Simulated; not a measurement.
Input file for the program:

Input:
```yaml
crystal:
  lattice:
    - [-2.900255829, 4.9525669087, 2.7729461261]
    - [2.900255829, -4.9525669087, 2.7729461261]
    - [2.900255829, 4.9525669087, -2.7729461261]
  atoms:
    - { symbol: Si, position: [0.75, 0.75, 0.0] }
    - { symbol: Si, position: [0.25, 0.25, 0.0] }
    - { symbol: S, position: [0.8853195935, 0.8002920299, 0.6856116234] }
    - { symbol: S, position: [0.1146804065, 0.1997079701, 0.3143883766] }
    - { symbol: S, position: [0.6146804065, 0.3002920299, 0.9149724364] }
    - { symbol: S, position: [0.3853195935, 0.6997079701, 0.0850275636] }
kpoints:
  mp_grid: { grid: [7, 7, 7] }
  band_path:
    path:
      - [[0.0, 0.0, 0.0], [0.5, -0.5, 0.5], [0.3357337701, -0.3357337701, 0.6642662299]]  # Γ-X-F_0
      - [[-0.3357337701, 0.3357337701, 0.3357337701], [0.0, 0.0, 0.0], [0.3283722237, 0.3283722237, -0.3283722237]]  # Σ_0-Γ-Λ_0
      - [[0.6716277763, -0.3283722237, 0.3283722237], [0.5, -0.5, 0.5]]  # G_0-X
      - [[0.0, 0.0, 0.0], [0.0, 0.5, 0.0], [0.25, 0.25, 0.25], [0.5, 0.0, 0.0], [0.0, 0.0, 0.0], [0.0, 0.0, 0.5], [0.25, 0.25, 0.25]]  # Γ-R-W-S-Γ-T-W
      - [VBM, CBM]
    npoints: 10
hamiltonian:
  xc: r2scan
  pseudopotentials: { paw: { folder: ./paw }, kind: paw }
scf:
  n_extra_bands: 12
  convergence: { dr2_threshold: 0.0000000001 }
  occupations: { method: fixed }
checkpoint: { write: static.run }
output:
  forces: true
  stress: true
  eigenvalues: true
  cutoff_correction: 700 eV
  dos:
    e_range: [-15.0, 12.0]
    de: 0.05
    nscf_kmesh: { grid: [11, 11, 11] }
    projected: { site_lists: { cell: [S, Si] } }
```

Output (shortened):

```
Pseudopotential: Si, paw, valence charge 4
Pseudopotential: S, paw, valence charge 6
Functional definition: r2SCAN
Crystal: 6 atoms, lattice volume = 159.319 Å³
Basis set: ecut = 500 eV, 4059 PW (Γ), exchange–correlation on 192×192×192 points (64 copies of the dense FFT grid, shifted against one another)
Bands: 28, of which v1, the nominal top of the filled ones, is band 16 counted from 1 (15 counted from 0)
Symmetry: 8 space group operations
Space group: Ibam (ITA 72), of the structure as read, at distance tolerance 5.4e-5 Å
k-points: 64 of 343
SCF iter   1: F=—  HF=-4906.392140 eV  |F-HF|=—  |Δ(HF+E_count)|=         —  Δρ=4.04e-2  dr2=2.96e0  dr2_τ=1.81e-1  ethr=3.10e-3  ⟨swp⟩=6.1  Hψ=9100  notcnv=0  defer=595
preconditioner: auto → Resta (q_TF=auto, 2.088 Å⁻¹)
SCF iter   2: F=—  HF=-4905.945804 eV  |F-HF|=—  |Δ(HF+E_count)|=   4.46e-1  Δρ=2.11e-2  dr2=6.39e-1  dr2_τ=6.88e-3  ethr=3.10e-3  ⟨swp⟩=3.9  Hψ=3582  notcnv=0  defer=618
SCF iter   3: F=—  HF=-4905.930502 eV  |F-HF|=—  |Δ(HF+E_count)|=   1.53e-2  Δρ=3.72e-3  dr2=1.57e-2  dr2_τ=3.86e-4  ethr=2.00e-3  ⟨swp⟩=3.0  Hψ=2589  notcnv=0  defer=626
SCF iter   4: F=—  HF=-4905.939067 eV  |F-HF|=—  |Δ(HF+E_count)|=   8.57e-3  Δρ=3.79e-4  dr2=3.59e-4  dr2_τ=9.05e-6  ethr=4.90e-5  ⟨swp⟩=3.1  Hψ=2421  notcnv=0  defer=640
SCF iter   5: F=—  HF=-4905.939373 eV  |F-HF|=—  |Δ(HF+E_count)|=   3.05e-4  Δρ=1.34e-4  dr2=3.57e-5  dr2_τ=3.63e-6  ethr=1.12e-6  ⟨swp⟩=2.0  Hψ=2502  notcnv=0  defer=640
SCF iter   6: F=—  HF=-4905.939385 eV  |F-HF|=—  |Δ(HF+E_count)|=   1.27e-5  Δρ=3.32e-5  dr2=3.72e-6  dr2_τ=1.38e-7  ethr=1.12e-7  ⟨swp⟩=2.6  Hψ=2656  notcnv=0  defer=639
SCF iter   7: F=—  HF=-4905.939385 eV  |F-HF|=—  |Δ(HF+E_count)|=   2.11e-8  Δρ=5.37e-6  dr2=5.99e-8  dr2_τ=1.07e-9  ethr=1.16e-8  ⟨swp⟩=2.6  Hψ=2402  notcnv=0  defer=633
SCF iter   8: F=—  HF=-4905.939370 eV  |F-HF|=—  |Δ(HF+E_count)|=   1.54e-5  Δρ=1.19e-6  dr2=3.13e-9  dr2_τ=7.51e-11  ethr=1.87e-10  ⟨swp⟩=2.1  Hψ=2773  notcnv=0  defer=600
SCF iter   9: F=-4905.939370 eV  HF=-4905.939370 eV  |F-HF|=4.00e-11  |Δ(HF+E_count)|=   3.01e-9  Δρ=1.50e-7  dr2=4.40e-11  dr2_τ=2.77e-12  ethr=1.00e-12  ⟨swp⟩=17.6  Hψ=18039  notcnv=0
SCF 1 converged in 9 iterations: F = -4905.939370 eV  dr2 = 4.40e-11
NSCF: frozen V_eff on 46 k-points
NSCF: frozen V_eff on 46 k-points
NSCF: frozen V_eff on 46 k-points
NSCF: frozen V_eff on 46 k-points
NSCF: frozen V_eff on 37 k-points
NSCF: frozen V_eff on 1 k-points
NSCF: frozen V_eff on 20 k-points
NSCF: frozen V_eff on 5 k-points
NSCF: frozen V_eff on 16 k-points
NSCF: frozen V_eff on 7 k-points
NSCF: frozen V_eff on 20 k-points
NSCF: frozen V_eff on 5 k-points
NSCF: frozen V_eff on 6 k-points
NSCF: frozen V_eff on 4 k-points
NSCF: frozen V_eff on 125 k-points
NSCF: frozen V_eff on 216 k-points
SCF converged after 9 iterations
Free energy (F): -4905.939370 eV
Harris-Foulkes:  -4905.939370 eV  (|F-HF|=4.00e-11)
Internal energy: -4905.939370 eV  (E = F + TS)
E sigma→0 (E₀):  -4905.939370 eV
Estimated correction to a cutoff of 700 eV: -0.004176 eV
Fermi energy:    1.952187 eV
--- Per-component energies (eV) ---
  E_band       = -119.135155
  E_kinetic    = 508.205064
  E_local      = -955.385963  (includes V_loc(G=0)·N_el)
  E_nonlocal   = 178.434737
  E_hartree    = 315.840571
  E_xc         = -442.353715
  E_vxc        = -461.289094  (∫ρ·V_xc dr)
  E_paw        = -3504.920512  (= ΣΔE_a)
  E_vpaw       = -43.557821  (= ΣTr[D̂ρ^β])
  E_aug_tail   = 0.000026  (compensation charges beyond the density's cutoff)
  E_vtau       = 22.776715  (kinetic-family band-sum trace: ∫τ·v_τ [+ j·A + Jᵃ·Aᵃ] dr)
  E_ewald      = -1005.167646
  E_core_change = -0.591933  (= ΣΔE_core)
  E_smearing   =  0.000000  (= −TS)
  E_closure    =  0.000000  (closes the sum)
  Σ components = -4905.939370   (vs F -4905.939370, Δ=0.00e0)
  [band-id]    e_kinetic+e_local+e_nonlocal+2·e_hartree+e_vxc+e_vpaw+e_augmentation_tail+e_vtau = -119.135194   (vs E_band -119.135155, Δ=-3.86e-5)
--- Forces (eV/Å), atoms counted from 1 ---
  atom   1  Si     0.00000000     0.00000000     0.00000000
  atom   2  Si     0.00000000     0.00000000     0.00000000
  atom   3  S     -0.00058586    -0.00038175     0.00000000
  atom   4  S      0.00058586     0.00038175     0.00000000
  atom   5  S     -0.00058586     0.00038175     0.00000000
  atom   6  S      0.00058586    -0.00038175     0.00000000
  max |Σ_I F_I| component: 0.00e0 eV/Å
--- Stress (GPa, compression-positive) ---
        0.003790       0.000000       0.000000
        0.000000       0.001836       0.000000
        0.000000       0.000000       0.003041
  P = ⅓ Tr σ = 0.0029 GPa (0.029 kbar)
--- Band table (eV; the first three rows and the last of 64) ---
  k-point 0: bands = ["-13.2713", "-11.1324", "-10.5182", "-10.4173", "-5.8056", "-4.0259", "-2.9332", "-2.0413", "-1.9253", "-0.8480", "-0.8219", "0.0462", "0.2457", "1.0258", "1.1136", "1.5715", "6.0727", "6.4922", "6.5088", "7.8372", "8.4423", "8.8228", …
  k-point 1: bands = ["-13.2552", "-11.1331", "-10.5383", "-10.4388", "-5.8099", "-3.9624", "-2.9335", "-2.0102", "-1.9274", "-0.8586", "-0.7871", "0.1380", "0.2120", "0.8062", "1.0648", "1.6521", "6.2351", "6.5138", "6.7317", "7.6532", "8.2688", "8.6275", …
  k-point 2: bands = ["-13.2178", "-11.1335", "-10.5975", "-10.4748", "-5.8193", "-3.8164", "-2.9175", "-2.0151", "-1.8493", "-0.9159", "-0.6358", "0.1285", "0.2629", "0.3654", "0.9940", "1.8094", "6.4955", "6.6904", "7.1214", "7.3020", "7.9355", "8.5348", …
  k-point 63: bands = ["-13.1570", "-11.1458", "-10.6628", "-10.5661", "-5.9004", "-3.5535", "-2.6501", "-1.7948", "-1.6789", "-0.4774", "-0.3762", "-0.1533", "-0.1430", "-0.0119", "0.6622", "1.8187", "5.5003", "6.4463", "6.8941", "7.4560", "7.6182", …
```

Cost: about 2.8 core-minutes (a rough figure) on shared cores.

Symmetry was held in the r²SCAN relaxation. A crystal of weakly bound chains computed without a dispersion correction: the cell and the soft elastic constants depend strongly on that.

Potentials: the earlier of the program's two PAW sets. The files were generated under PBE; for other functionals the program regenerates the frozen cores, and for LDA and PBEsol the local potential too.

The program is a plane-wave DFT code.
